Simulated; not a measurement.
## How far is this Li₃Ca from the hull?

Level of theory: DFT PBE, scalar-relativistic, plane waves, PAW. Settings: cutoff 420 eV, Γ-centred meshes spaced at most about 0.3 Å⁻¹, and about 0.25 Å⁻¹ or finer for metals (2π included), Gaussian smearing. No spin polarisation.

The zero of energy is the elements' standard structures at the same level; no fitted shifts are applied.

These are static total energies at zero pressure.

The competitors are the elements and 3 reference phases of this chemical system (from databases or known types: Li2Ca, Li3Ca, LiCa3), relaxed at the same level; other known phases may be missing.

The candidate was reached from: close-packed layers stacked ABAB.

```cif
data_structure
_symmetry_space_group_name_H-M 'P-6m2'
_symmetry_Int_Tables_number 187
_cell_length_a 3.5542
_cell_length_b 3.5542
_cell_length_c 10.1783
_cell_angle_alpha 90.000
_cell_angle_beta 90.000
_cell_angle_gamma 120.000
_cell_volume 111.35
loop_
_atom_site_label
_atom_site_type_symbol
_atom_site_symmetry_multiplicity
_atom_site_Wyckoff_symbol
_atom_site_fract_x
_atom_site_fract_y
_atom_site_fract_z
_atom_site_occupancy
Li1 Li 2 i 0.66667 0.33333 0.72393 1
Li2 Li 1 b 0.00000 0.00000 0.50000 1
Ca1 Ca 1 a 0.00000 0.00000 0.00000 1
```

**Question.** Where does it stand against these competitors?

**Answer.** Not stable. Its formation energy is 0.100 eV/atom. The lowest competing mixture at this composition is this:

```json
{"phase": "Li", "space group": "-", "source": "element", "share of atoms": "0.2500", "ΔE_f (eV/atom)": "-0.0036"}
{"phase": "Li2Ca", "space group": "P6_3/mmc (No. 194)", "source": "Materials Project", "share of atoms": "0.7500", "ΔE_f (eV/atom)": "-0.020"}
```

The lowest database cell of Li (-0.0036) lies slightly below the reference, hence the non-zero entry.

The mixture lies at -0.016 eV/atom, and the candidate lies 116 meV/atom above it. The candidate matches no cell in the subsets of the Crystallography Open Database and the Materials Project at hand. It is metastable at best. Whether it is a true minimum wasn't tested by phonons.
